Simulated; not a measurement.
Input:

Input:
```yaml
crystal:
  lattice:
    - [3.0850007055, 0.0, 0.0]
    - [-1.5425003528, 2.6716889817, 0.0]
    - [0.0, 0.0, 10.06273]
  atoms:
    - { symbol: Al, position: [0.3333333333, 0.6666666667, 0.0] }
    - { symbol: N, position: [0.3333333333, 0.6666666667, 0.188952] }
    - { symbol: Si, position: [0.6666666667, 0.3333333333, 0.248621] }
    - { symbol: C, position: [0.6666666667, 0.3333333333, 0.43897] }
    - { symbol: Si, position: [0.3333333333, 0.6666666667, 0.499081] }
    - { symbol: C, position: [0.3333333333, 0.6666666667, 0.68943] }
    - { symbol: Si, position: [0.6666666667, 0.3333333333, 0.74954] }
    - { symbol: C, position: [0.6666666667, 0.3333333333, 0.93989] }
kpoints:
  mp_grid: { grid: [9, 9, 3] }
hamiltonian:
  xc: r2scan
  pseudopotentials: { paw: { folder: ./paw }, kind: paw }
scf:
  occupations: { method: gaussian, width: 0.05 }
relax:
  f_tol: 0.02
  max_steps: 150
  cell: {}
output: { eigenvalues: true }
```

Output (shortened):

```
Pseudopotential: Al, paw, valence charge 3
Pseudopotential: N, paw, valence charge 5
Pseudopotential: Si, paw, valence charge 4
Pseudopotential: C, paw, valence charge 4
Functional definition: r2SCAN
Crystal: 8 atoms, lattice volume = 82.939 Å³
Basis set: ecut = 500 eV, 2137 PW (Γ), exchange–correlation on 96×96×300 points (64 copies of the dense FFT grid, shifted against one another)
Bands: 24, of which v1, the nominal top of the filled ones, is band 16 counted from 1 (15 counted from 0)
Symmetry: 6 space group operations
Space group: P3m1 (ITA 156), of the structure as read, at distance tolerance 4.4e-5 Å
k-points: 31 of 243 (time reversal used)
SCF 1 converged in 16 iterations: F = -3599.364689 eV  dr2 = 1.66e-8
relax step   1: F+E_penalty+E_count = -3599.36468910 eV  Δ(F+E_penalty+E_count) = +0.000e0 eV  max|allowed force component| = 2.558e0 eV/Å  Δτ_max = 0.0000 Å  P = +2.552 GPa  Ω = 82.939 Å³  (16 SCF iters, dr2 threshold 1.00e-7 eV, accepted)
Crystal: 8 atoms, lattice volume = 83.387 Å³
SCF 2 converged in 10 iterations: F = -3599.658740 eV  dr2 = 1.94e-7
relax step   2: F+E_penalty+E_count = -3599.65873995 eV  Δ(F+E_penalty+E_count) = -2.941e-1 eV  max|allowed force component| = 1.433e0 eV/Å  Δτ_max = 0.0433 Å  P = +0.722 GPa  Ω = 83.387 Å³  energy of the carried Pulay correction = -1.169e-4 eV  (10 SCF …
Crystal: 8 atoms, lattice volume = 83.197 Å³
Basis set: ecut = 500 eV, 2125 PW (Γ), exchange–correlation on 96×96×300 points (64 copies of the dense FFT grid, shifted against one another)
SCF 3 converged in 9 iterations: F = -3599.808757 eV  dr2 = 5.64e-8
relax step   3: F+E_penalty+E_count = -3599.80875738 eV  Δ(F+E_penalty+E_count) = -1.500e-1 eV  max|allowed force component| = 5.360e-1 eV/Å  Δτ_max = 0.0721 Å  P = +1.751 GPa  Ω = 83.197 Å³  energy of the carried Pulay correction = -6.749e-5 eV  (9 SCF …
Crystal: 8 atoms, lattice volume = 83.840 Å³
SCF 4 converged in 8 iterations: F = -3599.828777 eV  dr2 = 4.81e-7
relax step   4: F+E_penalty+E_count = -3599.82877743 eV  Δ(F+E_penalty+E_count) = -2.002e-2 eV  max|allowed force component| = 1.927e-1 eV/Å  Δτ_max = 0.0330 Å  P = +0.667 GPa  Ω = 83.840 Å³  energy of the carried Pulay correction = -2.346e-4 eV  (8 SCF …
Crystal: 8 atoms, lattice volume = 83.872 Å³
SCF 5 converged in 8 iterations: F = -3599.831531 eV  dr2 = 1.17e-7
relax step   5: F+E_penalty+E_count = -3599.83153061 eV  Δ(F+E_penalty+E_count) = -2.753e-3 eV  max|allowed force component| = 7.779e-2 eV/Å  Δτ_max = 0.0171 Å  P = +0.495 GPa  Ω = 83.872 Å³  energy of the carried Pulay correction = -2.428e-4 eV  (8 SCF …
Crystal: 8 atoms, lattice volume = 84.298 Å³
Basis set: ecut = 500 eV, 2149 PW (Γ), exchange–correlation on 96×96×300 points (64 copies of the dense FFT grid, shifted against one another)
SCF 6 converged in 8 iterations: F = -3599.831643 eV  dr2 = 4.96e-7
relax step   6: F+E_penalty+E_count = -3599.83164313 eV  Δ(F+E_penalty+E_count) = -1.125e-4 eV  max|allowed force component| = 5.020e-2 eV/Å  Δτ_max = 0.0061 Å  P = -0.542 GPa  Ω = 84.298 Å³  energy of the carried Pulay correction = -3.526e-4 eV  (8 SCF …
Crystal: 8 atoms, lattice volume = 84.084 Å³
SCF 7 converged in 6 iterations: F = -3599.832250 eV  dr2 = 6.43e-7
relax step   7: F+E_penalty+E_count = -3599.83225008 eV  Δ(F+E_penalty+E_count) = -6.070e-4 eV  max|allowed force component| = 1.060e-2 eV/Å  Δτ_max = 0.0022 Å  P = -0.019 GPa  Ω = 84.084 Å³  energy of the carried Pulay correction = -2.975e-4 eV  (6 SCF …
Crystal: 8 atoms, lattice volume = 84.084 Å³
SCF 8 converged in 7 iterations: F = -3599.832507 eV  dr2 = 5.49e-11
relax step   8: F+E_penalty+E_count = -3599.83250725 eV  Δ(F+E_penalty+E_count) = -2.572e-4 eV  max|allowed force component| = 1.056e-2 eV/Å  Δτ_max = 0.0000 Å  P = -0.020 GPa  Ω = 84.084 Å³  stress off target by 3.04e-2 GPa  SCF on the basis re-selected at …
SCF converged after 7 iterations
Free energy (F): -3599.832507 eV
Harris-Foulkes:  -3599.832507 eV  (|F-HF|=7.73e-12)
Internal energy: -3599.831094 eV  (E = F + TS)
E sigma→0 (E₀):  -3599.831801 eV
Entropy (-TS):   -0.001413 eV (-0.177 meV/atom)
Fermi energy:    10.555068 eV
--- Per-component energies (eV) ---
  E_band       = 80.838171
  E_kinetic    = 557.106603
  E_local      = -520.976505  (includes V_loc(G=0)·N_el)
  E_nonlocal   = 175.237789
  E_hartree    = 184.539233
  E_xc         = -399.391604
  E_vxc        = -469.727334  (∫ρ·V_xc dr)
  E_paw        = -2464.600474  (= ΣΔE_a)
  E_vpaw       = -52.598472  (= ΣTr[D̂ρ^β])
  E_aug_tail   = 0.000061  (compensation charges beyond the density's cutoff)
  E_vtau       = 22.717565  (kinetic-family band-sum trace: ∫τ·v_τ [+ j·A + Jᵃ·Aᵃ] dr)
  E_ewald      = -1131.352903
  E_core_change = -0.393294  (= ΣΔE_core)
  E_smearing   = -0.001413  (= −TS)
  E_closure    = 0.000000  (closes the sum)
  Σ components = -3599.832507   (vs F -3599.832507, Δ=0.00e0)
--- Forces (eV/Å), atoms counted from 1 ---
  atom   1  Al     0.00000000     0.00000000    -0.00208440
  atom   2  N      0.00000000     0.00000000     0.00098117
  atom   3  Si     0.00000000     0.00000000    -0.00098624
  atom   4  C      0.00000000     0.00000000     0.00813739
  atom   5  Si     0.00000000     0.00000000    -0.00034730
  atom   6  C      0.00000000     0.00000000     0.00609543
  atom   7  Si     0.00000000     0.00000000    -0.01049951
  atom   8  C      0.00000000     0.00000000    -0.00077648
  max |Σ_I F_I| component: 5.20e-4 eV/Å
--- Stress (GPa, compression-positive) ---
       -0.014459       0.000000       0.000000
        0.000000      -0.014459       0.000000
        0.000000       0.000000      -0.030428
  P = ⅓ Tr σ = -0.0198 GPa (-0.198 kbar)
--- Band table (eV; the first three rows and the last of 31) ---
  k-point 0: bands = ["-10.3909", "-6.5589", "-5.1099", "-2.5136", "0.1982", "4.1953", "4.1953", "4.2285", "4.4994", "7.7700", "7.7700", "8.5432", "8.9574", "8.9574", "10.5817", "10.5817", "10.7294", "14.4189", "14.9790", "14.9790", "15.8621", "16.5774", "16.5774", "16.6488"]
  k-point 1: bands = ["-10.3905", "-6.5880", "-5.0068", "-2.7495", "0.7764", "2.7556", "4.1953", "4.1953", "6.0385", "7.7687", "7.7687", "7.8775", "8.9594", "8.9594", "10.5825", "10.5825", "10.9240", "14.4429", "14.9544", "14.9544", "15.8649", "16.5400", "16.6153", "16.6153"]
  k-point 2: bands = ["-10.2284", "-6.3562", "-4.9106", "-2.3515", "0.3802", "3.1501", "4.0099", "4.2593", "4.8694", "6.8089", "7.4909", "8.0204", "8.4022", "8.7050", "9.8785", "10.4524", "11.3989", "14.2543", "14.9596", "15.4047", "15.9069", "16.4590", "17.0230", "17.1132"]
  k-point 30: bands = ["-8.2499", "-3.4172", "-2.1524", "-0.9929", "-0.2204", "0.4230", "1.3359", "2.6321", "2.8351", "3.7583", "4.2856", "5.1496", "5.5578", "6.4804", "7.4556", "7.5328", "12.0818", "14.1765", "15.1075", "15.3050", "16.0034", "16.0186", "17.2933", "18.0166"]
--- Relaxed structure (7 steps of the walk, 7 accepted, 1 SCFs on fresh bases) ---
  F+E_penalty+E_count = -3599.83250725 eV   max|allowed force component| = 1.056e-2 eV/Å   (the final SCF, on the basis selected at the relaxed cell)
  cell:  # Å, volume = 84.0839 Å³
    - [3.1068102469707877, 2.9071577726518405e-11, 6.618265685653778e-19]
    - [-1.5534051235105706, 2.6905765985999723, 0.0]
    - [2.1587619264837566e-18, 1.2463617794255573e-18, 10.058948482970397]
  atoms:
    - { symbol: Al, position: [0.3333333333333332, 0.6666666666666666, -0.015008248797520067] }
    - { symbol: N, position: [0.3333333333333332, 0.6666666666666666, 0.19786661262175262] }
    - { symbol: Si, position: [0.6666666666666665, 0.3333333333333333, 0.25297066335449564] }
    - { symbol: C, position: [0.6666666666666665, 0.3333333333333333, 0.43537566935973104] }
    - { symbol: Si, position: [0.3333333333333332, 0.6666666666666666, 0.5039497139008051] }
    - { symbol: C, position: [0.3333333333333332, 0.6666666666666666, 0.6870394986354058] }
    - { symbol: Si, position: [0.6666666666666665, 0.3333333333333333, 0.7560623263573402] }
    - { symbol: C, position: [0.6666666666666665, 0.3333333333333333, 0.9362277645679892] }
```

Cost: about 120 core-seconds (a rough figure) on shared cores.

The start of the workflow was typed in or built on a structure type; neither database checked (COD, Materials Project) lists it. Whether it is the stable phase at ambient conditions was not checked. The r²SCAN relaxation kept the symmetry of its start; whether a distortion lowers the energy is not shown.

Potentials: the earlier of the program's two PAW sets. The files were generated under PBE; for other functionals the program regenerates the frozen cores, and for LDA and PBEsol the local potential too.

The program is a plane-wave DFT code.
